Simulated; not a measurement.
hypothetical SiO2 (CdI2 type)

```yaml
crystal:
  lattice:
    - [2.67867, 0.00000, 0.00000]
    - [-1.33934, 2.31980, 0.00000]
    - [0.00000, 0.00000, 5.46115]
  atoms:
    - { symbol: Si, position: [0.00000, 0.00000, 0.00000] }
    - { symbol: O, position: [0.66667, 0.33333, 0.16705] }
    - { symbol: O, position: [0.33333, 0.66667, 0.83295] }
```

The slice is a (0001) plane (indices of the conventional cell) through the point (0.333, 0.667, 0.833) (fractional), spanned by u = [110] and v = [1 -1 0] in vectors of this cell: u (2.68 Å) and v (4.64 Å, at 90° to u). It covers one period; positions are fractions (u, v).

These are PBEsol (plane waves to 420 eV, PAW, scalar-relativistic) values and carry that method's errors. k mesh 14×14×6. These are valence fields of a PAW run, semicore shells included where kept as valence: close to a nucleus they are smooth pseudo fields. SiO2 was placed on the CdI2 prototype; in this space group it isn't among the measured cells at hand, so it is a hypothetical phase, unless it forms under other conditions; the measured ambient-pressure cells at hand have space group No. 92 or 136 or 152 or 180 (the last is β-quartz, stable only when hot). SiO2 was relaxed with its symmetry unable to fall.

Sketch the electrostatic potential energy of an electron, from the cell's mean on this plane as a map.


```
|xxxxxxxx7788888877xxxxxx|
|xxxxxx66889999998866xxxx|
|xxxx557799999999997755xx|
|222244778899999988774422|
|000022557799999977552200|
|000000446677887766440000|
|0000003344xxxxxx44330000|
|00001133xxxxxxxxxx331100|
|112233xxxxxxxxxxxxxx3322|
|555555xxxxxxxxxxxxxx5555|
|888877xxxxxxxxxxxxxx7788|
|99998866xxxxxxxxxx668899|
|9999997755xxxxxx55779999|
|999988774422222244778899|
|999977552200000022557799|
|887766440000000000446677|
|xxxx443300000000003344xx|
|xxxxxx33110000001133xxxx|
|xxxxxxxx3322112233xxxxxx|
|xxxxxxxx5555555555xxxxxx|
```
Scale: ten equal steps from -3.00 (start of '0') to 5.87 (end of '9'), in the order '0123456789'. Values: electrostatic potential energy of an electron, from the cell's mean, in eV. The map has 12 points along u (two characters each, u = 0 at the left) and 20 along v (v = 0 in the bottom row). Points within 0.8 Å of a nucleus are blanked (x), as the pseudised field means little there. Values under -3 eV are set to -3. The zero, the cell's mean, hangs on the PAW cores.
